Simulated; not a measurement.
Values for one crystal, relaxed and computed with plane-wave PAW PBEsol; other levels are named.

| Quantity | Value |
|---|---|
| Volume per atom | 28.50 Å³ |
| Electronic character | no gap, with almost no states at the Fermi level (zero-gap or semimetallic) |
| Bulk modulus (Birch–Murnaghan fit) | 51.5 GPa |
| HSE06 gap on the PBEsol cell | 0.87 eV (a hybrid on a coarse mesh can open a false gap in a semimetal) |
| Density of states at the Fermi level | 0.00 states/eV per atom (mean over ±0.08 eV) |
| Zone-centre stability | no imaginary mode at Γ |
| Gap with spin–orbit coupling | none (metallic) |

Question: Pick the material that matches.
A. GaAs, Pa-3 (Ga on 8c, As on 8c)
B. GaSb, P6_3mc (Ga on 2b, Sb on 2b, Ga on 2a, Sb on 2a)
C. GaMo2N, P6_3/mmc (Ga on 2d, Mo on 4f, N on 2a)
D. InSb, P6_3mc (In on 2b, Sb on 2b, In on 2a, Sb on 2a)

Answer: B, GaSb, P6_3mc (Ga on 2b, Sb on 2b, Ga on 2a, Sb on 2a)

The start of the workflow was typed in or built on a structure type; the Crystallography Open Database copy checked does not list it. It is not the phase usual at ambient conditions (space group No. 216). The PBEsol relaxation kept the symmetry of its start. Scalar-relativistic: spin–orbit coupling is off unless named, which matters more the heavier the elements.

Potentials: the earlier of the program's two PAW sets. The files were generated under PBE; for other functionals the program regenerates the frozen cores, and for LDA and PBEsol the local potential too.
